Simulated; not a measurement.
Relaxed candidate structures of GeSe:

**A**
```
GeSe
1.0
   10.96143     0.00000     0.00000
    0.00000     3.87567     0.00000
    0.00000     0.00000     4.43211
Ge Se
4 4
Direct
  0.12324   0.25000   0.11389
  0.37676   0.75000   0.61389
  0.87676   0.75000   0.88611
  0.62324   0.25000   0.38611
  0.85451   0.25000   0.49850
  0.64549   0.75000   0.99850
  0.14549   0.75000   0.50150
  0.35451   0.25000   0.00150
```

**B**
```xyz
4
Lattice="-1.9742 5.9920 2.1349 1.9742 -5.9920 2.1349 1.9742 5.9920 -2.1349" Properties=species:S:1:pos:R:3 pbc="T T T"
Ge     0.0000     1.7134     3.6321
Se     1.9742     1.7607     1.1303
Se     1.9742    -1.7607     1.1303
Ge     1.9742     4.2786     1.4972
```

**C**
```xyz
8
Lattice="4.2909 0.0000 0.0000 0.0000 11.2446 0.0000 0.0000 0.0000 3.9514" Properties=species:S:1:pos:R:3 pbc="T T T"
Ge     0.8753     7.1444     1.9757
Se     3.3931     7.2001     0.0000
Se     1.2477     9.6667     1.9757
Ge     3.0208     9.7225     0.0000
Ge     1.2702     1.5221     0.0000
Se     3.0433     1.5778     1.9757
Se     0.8978     4.0445     0.0000
Ge     3.4156     4.1002     1.9757
```

**D**
```xyz
4
Lattice="1.9597 -5.5193 0.0000 1.9597 5.5193 0.0000 0.0000 0.0000 4.3568" Properties=species:S:1:pos:R:3 pbc="T T T"
Ge     1.9597     1.4240     0.4758
Se     1.9597    -3.9504     2.2053
Se     1.9597     3.9504     0.0269
Ge     1.9597    -1.4240     2.6542
```

### Question
Order them by energy per atom (lowest first) at the level PBE-D3(BJ) (plane waves to 420 eV, PAW, scalar-relativistic).

### Answer
A (reference, the lowest of the structures calculated here), D (+0.005 eV/atom), C (+0.018 eV/atom), B (+0.05 eV/atom)

Each run could gain symmetry but not lose that of its start, so entries can be saddle points. A is the GeS-type layered structure (Pnma) that GeSe takes at ambient conditions. B, C and D are hypothetical restackings of its layers. Static energies at zero pressure. No spin polarisation in the result.
